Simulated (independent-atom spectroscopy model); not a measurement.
# X-ray reflectivity of C / HfN / GaAs / Al₂O₃

Calculated: specular X-ray reflectivity by Parratt recursion with Névot-Croce roughness and Henke factors; no beam divergence or background; θ is the grazing angle of incidence, not 2θ. Photon energy 10000 eV; layers from the top.

```tsv
layer	density (g/cm³)	thickness (nm)	roughness of its top (nm)
C	2.09	4.01	0.81
HfN	11.79	2.23	0.74
GaAs	4.9	6.33	0.47
Al₂O₃	3.95	substrate	0.99
```

(θ (°), log₁₀ R): (0.100, -0.02), (0.150, -0.04), (0.200, -0.07), (0.250, -0.46), (0.300, -0.83), (0.350, -1.14), (0.400, -1.43), (0.450, -1.69), (0.500, -1.91), (0.550, -2.09), (0.600, -2.23), (0.650, -2.33), (0.700, -2.42), (0.750, -2.51), (0.800, -2.61), (0.850, -2.73), (0.900, -2.88), (0.950, -3.04), (1.000, -3.22), (1.050, -3.43), (1.100, -3.65), (1.150, -3.89), (1.200, -4.12), (1.250, -4.34), (1.300, -4.53), (1.350, -4.69), (1.400, -4.85), (1.450, -5.01), (1.500, -5.18), (1.550, -5.36), (1.600, -5.54), (1.650, -5.68), (1.700, -5.76), (1.750, -5.79), (1.800, -5.79), (1.850, -5.81), (1.900, -5.83), (1.950, -5.88), (2.000, -5.95), (2.050, -6.03), (2.100, -6.12), (2.150, -6.22), (2.200, -6.32), (2.250, -6.43), (2.300, -6.54), (2.350, -6.64), (2.400, -6.75), (2.450, -6.87), (2.500, -6.98), (2.550, -7.10), (2.600, -7.22), (2.650, -7.34), (2.700, -7.46), (2.750, -7.58), (2.800, -7.71), (2.850, -7.83), (2.900, -7.94), (2.950, -8.06), (3.000, -8.18), (3.050, -8.30)

The reflectivity stays below one half from 0.25° on. Away from its ends the grid shows no minima deeper than 0.02 in log₁₀ R, and log₁₀ R is -8.3 at 3.05°.
